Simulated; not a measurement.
FeSn2H4Cl2, settings compared

input.yaml:

```yaml
crystal:
  lattice:
    - [4.050183, 4.707133, 0.0]
    - [4.050183, -4.707133, 0.0]
    - [0.569922, 0.0, -3.964829]
  atoms:
    - { symbol: Fe, position: [0.0, 0.0, 0.0] }
    - { symbol: Cl, position: [0.23866, 0.23866, 0.44156] }
    - { symbol: Cl, position: [0.76134, 0.76134, 0.55844] }
    - { symbol: Sn, position: [0.24273, 0.75727, 0.0] }
    - { symbol: Sn, position: [0.75727, 0.24273, 0.0] }
    - { symbol: H, position: [0.4224, 0.7704, 0.901] }
    - { symbol: H, position: [0.2296, 0.5776, 0.099] }
    - { symbol: H, position: [0.5776, 0.2296, 0.099] }
    - { symbol: H, position: [0.7704, 0.4224, 0.901] }
  symmetry: { tolerance: 0.0003 }
kpoints:
  mp_grid: { grid: [3, 3, 5], shift: [0, 0, 0] }
magnetization:
  spin_polarized: false
scf:
  occupations: { method: fermi_dirac }
hamiltonian:
  pseudopotentials: { kind: paw }
  xc: r2scan
basis:
  ecutwfc: 500
output:
  forces: true
  stress: true
  eigenvalues: true
  write_density: true
  write_potential: true
  elf: true
  volumetric_format: npy
```

Run with:

```bash
dft run input.yaml --threads 1 --pin off --max-ram 2560MiB --backend cpu --events-out ev --progress --plain --runs-dir out
```

Origin of the cell: a known structure type with other elements, at an estimated volume, so it need not be a known compound.

The smearing width isn't typed, so it takes its default of 0.1 eV.

Output of this run (shortened):

```
SCF iter   1: F=—  HF=-18766.349186 eV  Δρ=3.44e-2  dr2=1.77e0  dr2_τ=3.42e-1  defer=11
SCF iter   2: F=—  HF=-18766.409902 eV  Δρ=3.77e-2  dr2=1.63e0  dr2_τ=2.57e-2  defer=19
SCF iter   3: F=—  HF=-18766.227850 eV  Δρ=4.46e-3  dr2=1.70e-2  dr2_τ=7.81e-4  defer=20
SCF iter   4: F=—  HF=-18766.232484 eV  Δρ=1.80e-3  dr2=4.49e-3  dr2_τ=1.52e-4  defer=20
SCF iter   5: F=—  HF=-18766.232402 eV  Δρ=5.05e-4  dr2=2.26e-4  dr2_τ=1.34e-5  defer=20
SCF iter   6: F=—  HF=-18766.232431 eV  Δρ=2.56e-4  dr2=2.22e-5  dr2_τ=1.04e-6  defer=20
SCF iter   7: F=—  HF=-18766.232463 eV  Δρ=1.53e-4  dr2=1.93e-5  dr2_τ=9.72e-7  defer=20
SCF iter   8: F=—  HF=-18766.232472 eV  Δρ=6.87e-5  dr2=5.05e-6  dr2_τ=3.01e-7  defer=20
SCF iter   9: F=—  HF=-18766.232474 eV  Δρ=4.94e-5  dr2=2.54e-6  dr2_τ=5.44e-8  defer=20
SCF iter  10: F=—  HF=-18766.232474 eV  Δρ=1.49e-5  dr2=3.29e-7  dr2_τ=4.95e-9  defer=20
SCF iter  11: F=-18766.232474 eV  HF=-18766.232474 eV  Δρ=2.82e-6  dr2=8.01e-9  dr2_τ=7.03e-10
SCF 1 converged in 11 iterations: F = -18766.232474 eV  dr2 = 8.01e-9
SCF converged after 11 iterations
Free energy (F): -18766.232474 eV
Harris-Foulkes:  -18766.232474 eV  (|F-HF|=5.14e-9)
Internal energy: -18766.175202 eV  (E = F + TS)
E sigma→0 (E₀):  -18766.203838 eV
Entropy (-TS):   -0.057271 eV (-6.363 meV/atom)
Fermi energy:    5.292415 eV
--- Per-component energies (eV) ---
  E_band       = -810.591387
  E_kinetic    = 1132.928233
  E_local      = -7181.141639  (includes V_loc(G=0)·N_el)
  E_nonlocal   = 232.325004
  E_hartree    = 3355.790448
  E_xc         = -1117.156696
  E_vxc        = -710.855647  (∫ρ·V_xc dr)
  E_paw        = -11030.879166  (= ΣΔE_a)
  E_vpaw       = -1038.712295  (= ΣTr[D̂ρ^β])
  E_aug_tail   = -0.002355  (compensation charges beyond the density's cutoff)
  E_vtau       = 43.285292  (kinetic-family band-sum trace: ∫τ·v_τ [+ j·A + Jᵃ·Aᵃ] dr)
  E_ewald      = -4158.947382
  E_core_change = 0.908351  (= ΣΔE_core)
  E_smearing   = -0.057271  (= −TS)
  Σ components = -18766.232474   (vs F -18766.232474, Δ=0.00e0)
--- Forces (eV/Å), atoms counted from 1 ---
  atom   1  Fe     0.000000     0.000000     0.000000
[… 3 lines left out …]
  atom   5  Sn     0.000000    37.307516    -0.000000
  atom   6  H     19.642633    19.830057    10.481133
  atom   7  H    -19.642633    19.830057   -10.481133
  atom   8  H    -19.642633   -19.830057   -10.481133
  atom   9  H     19.642633   -19.830057    10.481133
  max |Σ_I F_I| component: 1.78e-15 eV/Å
--- Stress (GPa, compression-positive) ---
       56.015672      -0.000000      36.361003
       -0.000000      85.305908      -0.000000
       36.360968      -0.000000      14.236871
  P = ⅓ Tr σ = 51.8528 GPa (518.528 kbar)
```

The same input was run again with these changes:

1. `scf.eigensolver.kind` default → davidson; `basis.precision` default → f64; `hamiltonian.xc` r2scan → revpbe; `scf.occupations.method` fermi_dirac → gaussian; `scf.occupations.width` default → 0.1
2. `scf.n_extra_bands` default → 4
3. `kpoints.mp_grid.grid` [3, 3, 5] → [2, 2, 3]; `scf.n_extra_bands` default → 16
4. `scf.mixing` default → { algorithm: broyden, beta: 1.0, ndim: 1, preconditioner: none }; `scf.max_iter` default → 100

```csv
run,end,SCF iterations,P (GPa),max force component (eV/Å),moment (μB),ΔE(σ→0) (meV/atom)
base,converged,11,51.85,37.308,–,0
1,converged,14,53.55,37.334,–,–
2,converged,11,51.85,37.307,–,0.00
3,converged,11,52.05,37.319,–,2.91
4,converged,39,51.85,37.307,–,0.00
```

Energies are compared only where functional, datasets, charge and starting cell are the same.

Not properties of the system: run 3 (too coarse or loose: `kpoints.mp_grid.grid` = [2, 2, 3]).

Caveats of the base run: no spin polarisation, so a magnetic state may lie lower; the given cell is far from equilibrium, with atoms too close or a volume far off; the k mesh is coarse if the cell is a metal.

Run 1: forces of this functional can be a tenth off on datasets made under PBE.

Time of the base run: 18 s on 1 thread of Intel(R) Xeon(R) Platinum 8488C (Sapphire Rapids) (shared host), peak memory 0.78 GiB, from the program's own first density.
